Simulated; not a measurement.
Input:

Input:
```yaml
crystal:
  lattice:
    - [4.8025184753, 0.0, 0.0]
    - [0.0, 4.8025184753, 0.0]
    - [0.0, 0.0, 4.8025184753]
  atoms:
    - { symbol: W, position: [0.25, 0.0, 0.5] }
    - { symbol: W, position: [0.75, 0.0, 0.5] }
    - { symbol: W, position: [0.0, 0.5, 0.25] }
    - { symbol: W, position: [0.0, 0.5, 0.75] }
    - { symbol: W, position: [0.5, 0.25, 0.0] }
    - { symbol: W, position: [0.5, 0.75, 0.0] }
    - { symbol: N, position: [0.0, 0.0, 0.0] }
    - { symbol: N, position: [0.5, 0.5, 0.5] }
kpoints:
  mp_grid: { grid: [9, 9, 9] }
  band_path:
    path:
      - [[0.0, 0.0, 0.0], [0.0, 0.5, 0.0], [0.5, 0.5, 0.0], [0.0, 0.0, 0.0], [0.5, 0.5, 0.5], [0.0, 0.5, 0.0]]  # Γ-X-M-Γ-R-X
      - [[0.5, 0.5, 0.5], [0.5, 0.5, 0.0]]  # R-M
    npoints: 18
hamiltonian:
  xc: r2scan
  pseudopotentials: { paw: { folder: ./paw }, kind: paw }
scf:
  n_extra_bands: 16
  convergence: { dr2_threshold: 0.0000000001 }
  occupations: { method: gaussian, width: 0.05 }
checkpoint: { write: metal.run }
output:
  forces: true
  stress: true
  eigenvalues: true
  cutoff_correction: 700 eV
  dos:
    e_range: [-15.0, 12.0]
    de: 0.05
    nscf_kmesh: { grid: [13, 13, 13] }
    projected: { site_lists: { cell: [N, W] } }
```

Output (shortened):

```
Pseudopotential: W, paw, valence charge 14
Pseudopotential: N, paw, valence charge 5
Functional definition: r2SCAN
Crystal: 8 atoms, lattice volume = 110.766 Å³
Basis set: ecut = 500 eV, 2801 PW (Γ), exchange–correlation on 144×144×144 points (64 copies of the dense FFT grid, shifted against one another)
Bands: 63, of which v1, the nominal top of the filled ones, is band 47 counted from 1 (46 counted from 0)
Symmetry: 48 space group operations
Space group: Pm-3n (ITA 223), of the structure as read, at distance tolerance 4.8e-5 Å
k-points: 35 of 729
SCF iter   1: F=—  HF=-63149.177412 eV  |F-HF|=—  |Δ(HF+E_count)|=         —  Δρ=7.60e-2  dr2=7.64e0  dr2_τ=3.90e-1  ethr=3.10e-3  ⟨swp⟩=5.9  Hψ=8301  notcnv=0  defer=40
preconditioner: auto → Kerker (q_TF=auto, 2.655 Å⁻¹)
SCF iter   2: F=—  HF=-63148.241828 eV  |F-HF|=—  |Δ(HF+E_count)|=   9.36e-1  Δρ=3.72e-2  dr2=1.21e0  dr2_τ=2.46e-1  ethr=3.10e-3  ⟨swp⟩=2.0  Hψ=3559  notcnv=0  defer=351
SCF iter   3: F=—  HF=-63148.270044 eV  |F-HF|=—  |Δ(HF+E_count)|=   2.82e-2  Δρ=2.13e-2  dr2=4.40e-1  dr2_τ=2.25e-2  ethr=1.29e-3  ⟨swp⟩=2.2  Hψ=2179  notcnv=0  defer=361
SCF iter   4: F=—  HF=-63148.261679 eV  |F-HF|=—  |Δ(HF+E_count)|=   8.37e-3  Δρ=2.55e-3  dr2=7.11e-3  dr2_τ=3.62e-4  ethr=4.68e-4  ⟨swp⟩=3.0  Hψ=3588  notcnv=0  defer=361
SCF iter   5: F=—  HF=-63148.261800 eV  |F-HF|=—  |Δ(HF+E_count)|=   1.21e-4  Δρ=5.25e-4  dr2=2.62e-4  dr2_τ=8.38e-5  ethr=7.56e-6  ⟨swp⟩=2.5  Hψ=3282  notcnv=0  defer=346
SCF iter   6: F=—  HF=-63148.261963 eV  |F-HF|=—  |Δ(HF+E_count)|=   1.63e-4  Δρ=1.51e-4  dr2=1.80e-5  dr2_τ=1.91e-6  ethr=2.79e-7  ⟨swp⟩=2.0  Hψ=2656  notcnv=0  defer=346
SCF iter   7: F=—  HF=-63148.261979 eV  |F-HF|=—  |Δ(HF+E_count)|=   1.63e-5  Δρ=2.74e-5  dr2=4.42e-7  dr2_τ=2.39e-8  ethr=1.91e-8  ⟨swp⟩=2.7  Hψ=3213  notcnv=0  defer=346
SCF iter   8: F=—  HF=-63148.261981 eV  |F-HF|=—  |Δ(HF+E_count)|=   1.35e-6  Δρ=3.35e-6  dr2=8.56e-9  dr2_τ=5.73e-10  ethr=4.70e-10  ⟨swp⟩=2.0  Hψ=3288  notcnv=0  defer=346
SCF iter   9: F=-63148.261981 eV  HF=-63148.261981 eV  |F-HF|=6.55e-11  |Δ(HF+E_count)|=   7.63e-9  Δρ=3.84e-7  dr2=6.48e-11  dr2_τ=4.06e-11  ethr=1.00e-12  ⟨swp⟩=8.1  Hψ=11515  notcnv=0
SCF 1 converged in 9 iterations: F = -63148.261981 eV  dr2 = 6.48e-11
NSCF: frozen V_eff on 110 k-points
NSCF: frozen V_eff on 84 k-points
SCF converged after 9 iterations
Free energy (F): -63148.261981 eV
Harris-Foulkes:  -63148.261981 eV  (|F-HF|=6.55e-11)
Internal energy: -63148.255818 eV  (E = F + TS)
E sigma→0 (E₀):  -63148.258899 eV
Entropy (-TS):   -0.006163 eV (-0.770 meV/atom)
Estimated correction to a cutoff of 700 eV: -0.016828 eV
Fermi energy:    20.597279 eV
--- Per-component energies (eV) ---
  E_band       = -635.942894
  E_kinetic    = 2788.272132
  E_local      = -3822.715574  (includes V_loc(G=0)·N_el)
  E_nonlocal   = -71.246448
  E_hartree    = 1559.641076
  E_xc         = -1616.282475
  E_vxc        = -1679.637855  (∫ρ·V_xc dr)
  E_paw        = -51904.453651  (= ΣΔE_a)
  E_vpaw       = -1059.721298  (= ΣTr[D̂ρ^β])
  E_aug_tail   = 0.000360  (compensation charges beyond the density's cutoff)
  E_vtau       = 89.823699  (kinetic-family band-sum trace: ∫τ·v_τ [+ j·A + Jᵃ·Aᵃ] dr)
  E_ewald      = -10077.883186
  E_core_change = -3.588052  (= ΣΔE_core)
  E_smearing   = -0.006163  (= −TS)
  E_closure    = 0.000000  (closes the sum)
  Σ components = -63148.261981   (vs F -63148.261981, Δ=0.00e0)
  [band-id]    e_kinetic+e_local+e_nonlocal+2·e_hartree+e_vxc+e_vpaw+e_augmentation_tail+e_vtau = -635.942831   (vs E_band -635.942894, Δ=6.31e-5)
--- Forces (eV/Å), atoms counted from 1 ---
  atom   1  W      0.00000000     0.00000000     0.00000000
  atom   2  W      0.00000000     0.00000000     0.00000000
  atom   3  W      0.00000000     0.00000000     0.00000000
  atom   4  W      0.00000000     0.00000000     0.00000000
  atom   5  W      0.00000000     0.00000000     0.00000000
  atom   6  W      0.00000000     0.00000000     0.00000000
  atom   7  N      0.00000000     0.00000000     0.00000000
  atom   8  N      0.00000000     0.00000000     0.00000000
  max |Σ_I F_I| component: 6.36e-18 eV/Å
--- Stress (GPa, compression-positive) ---
       -0.000410       0.000000       0.000000
        0.000000      -0.000410       0.000000
        0.000000       0.000000      -0.000410
  P = ⅓ Tr σ = -0.0004 GPa (-0.004 kbar)
--- Band table (eV; the first three rows and the last of 35) ---
  k-point 0: bands = ["-55.7285", "-55.6477", "-55.6477", "-55.3735", "-55.3735", "-55.3735", "-20.7702", "-20.7702", "-20.5172", "-19.6173", "-19.6173", "-19.6173", "-19.0365", "-19.0365", "-19.0365", "-18.9989", "-18.9989", "-18.9989", "-18.8554", …
  k-point 1: bands = ["-55.7241", "-55.6495", "-55.6415", "-55.3826", "-55.3735", "-55.3735", "-20.7672", "-20.7285", "-20.4924", "-19.6149", "-19.6149", "-19.5956", "-19.0683", "-19.0683", "-19.0311", "-19.0162", "-18.9629", "-18.9629", "-18.8622", …
  k-point 2: bands = ["-55.7130", "-55.6547", "-55.6223", "-55.4086", "-55.3735", "-55.3735", "-20.7584", "-20.6780", "-20.3468", "-19.6091", "-19.6091", "-19.5351", "-19.1022", "-19.1022", "-19.0663", "-19.0156", "-18.9189", "-18.9189", "-18.8785", …
  k-point 34: bands = ["-55.5572", "-55.5491", "-55.5491", "-55.5009", "-55.5009", "-55.4953", "-19.6874", "-19.6874", "-19.6717", "-19.4834", "-19.4805", "-19.3280", "-19.3280", "-19.2834", "-19.0925", "-19.0488", "-19.0488", "-18.9817", "-18.9817", …
```

Cost: roughly 2.5 core-minutes on shared cores.

The start of the workflow was typed in or built on a structure type; neither database checked (COD, Materials Project) lists it. Its standing as an ambient phase is unchecked. The r²SCAN relaxation kept the symmetry of its start. At this level the phase is mechanically unstable. No spin polarisation was allowed. Its formation energy is positive at this level. Scalar-relativistic: spin–orbit coupling is off unless named, which matters more the heavier the elements.

Potentials: the earlier of the program's two PAW sets. The files were generated under PBE; for other functionals the program regenerates the frozen cores, and for LDA and PBEsol the local potential too.

The program is a plane-wave DFT code.
